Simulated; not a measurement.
A run. Input:

Input:
```yaml
crystal:
  lattice:
    - [0.0, 5.2286057138, 5.2286057138]
    - [5.2286057138, 0.0, 5.2286057138]
    - [5.2286057138, 5.2286057138, 0.0]
  atoms:
    - { symbol: K, position: [0.75, 0.75, 0.75] }
    - { symbol: K, position: [0.25, 0.25, 0.25] }
    - { symbol: Na, position: [0.5, 0.5, 0.5] }
    - { symbol: Bi, position: [0.0, 0.0, 0.0] }
    - { symbol: Cl, position: [0.747210394, 0.252789606, 0.252789606] }
    - { symbol: Cl, position: [0.252789606, 0.747210394, 0.747210394] }
    - { symbol: Cl, position: [0.252789606, 0.747210394, 0.252789606] }
    - { symbol: Cl, position: [0.747210394, 0.252789606, 0.747210394] }
    - { symbol: Cl, position: [0.252789606, 0.252789606, 0.747210394] }
    - { symbol: Cl, position: [0.747210394, 0.747210394, 0.252789606] }
kpoints:
  mp_grid: { grid: [5, 5, 5] }
  band_path:
    path:
      - [[0.0, 0.0, 0.0], [0.5, 0.0, 0.5], [0.625, 0.25, 0.625]]  # Γ-X-U
      - [[0.375, 0.375, 0.75], [0.0, 0.0, 0.0], [0.5, 0.5, 0.5], [0.5, 0.25, 0.75], [0.5, 0.0, 0.5]]  # K-Γ-L-W-X
      - [VBM, CBM]
    npoints: 18
basis: { xc_grid: 2 }
hamiltonian:
  xc: lda
  pseudopotentials: { kind: paw }
scf:
  n_extra_bands: 20
  convergence: { dr2_threshold: 0.0000000001 }
  occupations: { method: fixed }
checkpoint: { write: static.run }
output:
  forces: true
  stress: true
  eigenvalues: true
  cutoff_correction: 700 eV
  dos:
    e_range: [-15.0, 12.0]
    de: 0.05
    nscf_kmesh: { grid: [7, 7, 7] }
    projected: { site_lists: { cell: [Bi, Cl, K, Na] } }
```

Output (shortened):

```
Pseudopotential: K, paw, valence charge 9
Pseudopotential: Na, paw, valence charge 9
Pseudopotential: Bi, paw, valence charge 15
Pseudopotential: Cl, paw, valence charge 7
Functional definition: SPW92
Crystal: 10 atoms, lattice volume = 285.883 Å³
Basis set: ecut = 420 eV, 5601 PW (Γ), exchange–correlation on 100×100×100 points (8 copies of the dense FFT grid, shifted against one another)
Bands: 62, of which v1, the nominal top of the filled ones, is band 42 counted from 1 (41 counted from 0)
Symmetry: 48 space group operations
Space group: Fm-3m (ITA 225), of the structure as read, at distance tolerance 6.6e-5 Å
k-points: 10 of 125
SCF iter   1: F=—  HF=-22824.327596 eV  |F-HF|=—  |Δ(HF+E_count)|=         —  Δρ=6.68e-3  dr2=1.42e-1  ethr=1.77e-3  ⟨swp⟩=5.0  Hψ=2263  notcnv=0  defer=174
preconditioner: auto → Resta (q_TF=auto, 2.225 Å⁻¹)
SCF iter   2: F=—  HF=-22824.285236 eV  |F-HF|=—  |Δ(HF+E_count)|=   4.24e-2  Δρ=2.95e-3  dr2=1.73e-2  ethr=1.69e-4  ⟨swp⟩=3.1  Hψ=1113  notcnv=0  defer=177
SCF iter   3: F=—  HF=-22824.280240 eV  |F-HF|=—  |Δ(HF+E_count)|=   5.00e-3  Δρ=8.97e-4  dr2=1.80e-3  ethr=2.06e-5  ⟨swp⟩=3.0  Hψ=898  notcnv=0  defer=177
SCF iter   4: F=—  HF=-22824.279862 eV  |F-HF|=—  |Δ(HF+E_count)|=   3.78e-4  Δρ=1.18e-4  dr2=5.48e-5  ethr=2.14e-6  ⟨swp⟩=2.0  Hψ=761  notcnv=0  defer=177
SCF iter   5: F=—  HF=-22824.279893 eV  |F-HF|=—  |Δ(HF+E_count)|=   3.13e-5  Δρ=4.16e-5  dr2=4.79e-6  ethr=6.52e-8  ⟨swp⟩=2.1  Hψ=810  notcnv=0  defer=174
SCF iter   6: F=—  HF=-22824.279790 eV  |F-HF|=—  |Δ(HF+E_count)|=   1.03e-4  Δρ=7.72e-6  dr2=2.17e-7  ethr=5.70e-9  ⟨swp⟩=2.0  Hψ=828  notcnv=0  defer=173
SCF iter   7: F=—  HF=-22824.279790 eV  |F-HF|=—  |Δ(HF+E_count)|=   2.47e-9  Δρ=2.38e-6  dr2=1.84e-8  ethr=2.58e-10  ⟨swp⟩=2.0  Hψ=878  notcnv=0  defer=173
SCF iter   8: F=—  HF=-22824.279790 eV  |F-HF|=—  |Δ(HF+E_count)|=   3.03e-9  Δρ=6.06e-7  dr2=1.08e-9  ethr=2.19e-11  ⟨swp⟩=2.0  Hψ=884  notcnv=0  defer=173
SCF iter   9: F=-22824.279790 eV  HF=-22824.279790 eV  |F-HF|=6.18e-11  |Δ(HF+E_count)|=  3.02e-10  Δρ=1.90e-7  dr2=7.59e-11  ethr=1.00e-12  ⟨swp⟩=19.6  Hψ=5142  notcnv=0
SCF 1 converged in 9 iterations: F = -22824.279790 eV  dr2 = 7.59e-11
NSCF: frozen V_eff on 16 k-points
NSCF: frozen V_eff on 16 k-points
NSCF: frozen V_eff on 16 k-points
NSCF: frozen V_eff on 16 k-points
NSCF: frozen V_eff on 2 k-points
NSCF: frozen V_eff on 3 k-points
NSCF: frozen V_eff on 12 k-points
NSCF: frozen V_eff on 11 k-points
NSCF: frozen V_eff on 10 k-points
NSCF: frozen V_eff on 4 k-points
NSCF: frozen V_eff on 1 k-points
NSCF: frozen V_eff on 1 k-points
NSCF: frozen V_eff on 129 k-points
NSCF: frozen V_eff on 20 k-points
SCF converged after 9 iterations
Free energy (F): -22824.279790 eV
Harris-Foulkes:  -22824.279790 eV  (|F-HF|=6.18e-11)
Internal energy: -22824.279790 eV  (E = F + TS)
E sigma→0 (E₀):  -22824.279790 eV
Estimated correction to a cutoff of 700 eV: -0.004614 eV
Fermi energy:    2.281442 eV
--- Per-component energies (eV) ---
  E_band       = -756.496976
  E_kinetic    = 1897.231020
  E_local      = -6171.820229  (includes V_loc(G=0)·N_el)
  E_nonlocal   = 896.462656
  E_hartree    = 2125.754335
  E_xc         = -1091.694997
  E_vxc        = -1251.855430  (∫ρ·V_xc dr)
  E_paw        = -15832.925420  (= ΣΔE_a)
  E_vpaw       = -378.023510  (= ΣTr[D̂ρ^β])
  E_aug_tail   = 0.000043  (compensation charges beyond the density's cutoff)
  E_ewald      = -4649.081154
  E_core_change = 1.793955  (= ΣΔE_core)
  E_smearing   =  0.000000  (= −TS)
  E_closure    = 0.000000  (closes the sum)
  Σ components = -22824.279790   (vs F -22824.279790, Δ=0.00e0)
  [band-id]    e_kinetic+e_local+e_nonlocal+2·e_hartree+e_vxc+e_vpaw+e_augmentation_tail = -756.496780   (vs E_band -756.496976, Δ=1.96e-4)
--- Forces (eV/Å), atoms counted from 1 ---
  atom   1  K      0.00000000     0.00000000     0.00000000
  atom   2  K      0.00000000     0.00000000     0.00000000
  atom   3  Na     0.00000000     0.00000000     0.00000000
  atom   4  Bi     0.00000000     0.00000000     0.00000000
  atom   5  Cl    -0.00066466     0.00000000     0.00000000
  atom   6  Cl     0.00066466     0.00000000     0.00000000
  atom   7  Cl     0.00000000    -0.00066466     0.00000000
  atom   8  Cl     0.00000000     0.00066466     0.00000000
  atom   9  Cl     0.00000000     0.00000000    -0.00066466
  atom  10  Cl     0.00000000     0.00000000     0.00066466
  max |Σ_I F_I| component: 6.79e-18 eV/Å
--- Stress (GPa, compression-positive) ---
        0.000622       0.000000       0.000000
        0.000000       0.000622       0.000000
        0.000000       0.000000       0.000622
  P = ⅓ Tr σ = 0.0006 GPa (0.006 kbar)
--- Band table (eV; the first three rows and the last of 10) ---
  k-point 0: bands = ["-46.5216", "-26.1733", "-26.1723", "-19.6220", "-19.6220", "-19.5456", "-19.5456", "-19.5456", "-19.0677", "-19.0677", "-19.0677", "-11.9992", "-11.1168", "-11.1168", "-11.1168", "-10.8053", "-10.8053", "-9.8398", "-9.8398", "-9.8398", …
  k-point 1: bands = ["-46.5216", "-26.1732", "-26.1724", "-19.6220", "-19.6220", "-19.5456", "-19.5456", "-19.5456", "-19.0677", "-19.0676", "-19.0676", "-11.9623", "-11.1870", "-11.1016", "-11.1016", "-10.8275", "-10.8275", "-9.8361", "-9.8361", "-9.8294", …
  k-point 2: bands = ["-46.5216", "-26.1729", "-26.1726", "-19.6221", "-19.6221", "-19.5456", "-19.5456", "-19.5456", "-19.0677", "-19.0675", "-19.0675", "-11.8867", "-11.3135", "-11.0704", "-11.0704", "-10.8698", "-10.8698", "-9.8286", "-9.8286", "-9.8244", …
  k-point 9: bands = ["-46.5216", "-26.1729", "-26.1727", "-19.6221", "-19.6221", "-19.5456", "-19.5456", "-19.5456", "-19.0677", "-19.0677", "-19.0676", "-11.8551", "-11.2567", "-11.1372", "-11.1061", "-10.9244", "-10.8421", "-9.8272", "-9.8255", "-9.8214", …
```

Cost: around 2.3 core-minutes (rough) on shared cores.

The workflow started from a Materials Project entry (that database holds measured and hypothetical structures alike); the Crystallography Open Database copy checked does not list it. Whether it is the stable phase at ambient conditions was not checked. The LDA relaxation kept the symmetry of its start. At this level the phase is dynamically unstable (imaginary phonons). Scalar-relativistic: spin–orbit coupling is off unless named, which matters more the heavier the elements.

Potentials: the later of the program's two PAW sets.

The program is a plane-wave DFT code.
